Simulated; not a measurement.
**Is this Nb₂Te stable against decomposition?**

Computed with an electronic-structure code, DFT PBE, scalar-relativistic, plane waves, PAW. All cells share a 420 eV cutoff and Γ-centred k meshes spaced at most about 0.3 Å⁻¹ (about 0.25 or finer for metals, 2π included). No spin polarisation.

The zero of energy is the elements' standard structures at the same level; no fitted shifts are applied.

Temperature and zero-point effects are left out. These runs have no spin–orbit coupling, which can matter for Te. The reference form of Te is held partly by dispersion forces, which this level lacks.

The competitors are the elements and 7 reference phases of this chemical system (from databases or known types: Nb2Te3, Nb3Te, Nb3Te4, Nb5Te4, NbTe, NbTe2, NbTe4), relaxed at the same level; other known phases may be missing.

The candidate was reached from: a relaxed cell, shaken at random and relaxed again.

```cif
data_structure
_symmetry_space_group_name_H-M 'Fmm2'
_symmetry_Int_Tables_number 42
_cell_length_a 3.4738
_cell_length_b 12.4944
_cell_length_c 5.7013
_cell_angle_alpha 90.000
_cell_angle_beta 90.000
_cell_angle_gamma 90.000
_cell_volume 247.45
loop_
_atom_site_label
_atom_site_type_symbol
_atom_site_symmetry_multiplicity
_atom_site_Wyckoff_symbol
_atom_site_fract_x
_atom_site_fract_y
_atom_site_fract_z
_atom_site_occupancy
Nb1 Nb 8 c 0.50000 0.16503 0.16565 1
Te1 Te 4 a 0.50000 0.00000 0.50249 1
```

The lowest competing mixture at this composition:

```csv
phase,space group,source,share of atoms,ΔE_f (eV/atom)
Nb,-,element,0.2500,0.000
Nb5Te4,I4/m (No. 87),COD,0.7500,-0.368
```

Task: What are the hull's energy here, the candidate's formation energy and its margin?

Result: The hull lies at -0.276 eV/atom, the weighted sum of the last column. The candidate has -0.017 eV/atom, which is 0.26 eV/atom above it. The candidate matches no cell in the subsets of the Crystallography Open Database and the Materials Project at hand. A phase this far over the hull is unlikely to be made.
